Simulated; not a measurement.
Values for one crystal, relaxed and computed with plane-wave PAW PBE; other levels are named.

```yaml
volume_per_atom: 29.06 Å³
electronic_character: metallic (no gap)
Pressure derivative B′: 4.8
Density of states at the Fermi level: 0.66 states/eV per atom (mean over ±0.08 eV)
Bulk modulus (Birch–Murnaghan fit): 475 kbar
Formation energy from the elements (no fitted shifts): 0.020 eV/atom
```

Question: Pick the material that matches.
A) HfGe2, MoSi2 or CaC2 type
B) MoN, rock salt
C) TaF3, ReO3 type
D) InSb, nearly rock salt

Answer: D, InSb, nearly rock salt

Space group R-3m (nearly rock salt). A made-up cell: these elements were put on the sites of a structure type; the Crystallography Open Database copy checked does not list it. It is not the phase usual at ambient conditions (space group No. 216). The cell lies within 0.15 Å of space group Fm-3m (rock salt); it is rock salt slightly stretched along one threefold axis, and the stretch remains in the relaxed cell. The cell was relaxed with PBE under the symmetry of its start; its stability against distortions is not shown here. The references are the lowest solids computed at this level, not always the standard phases. Spin–orbit coupling is left out wherever it is not named.

Potentials: the later of the program's two PAW sets.
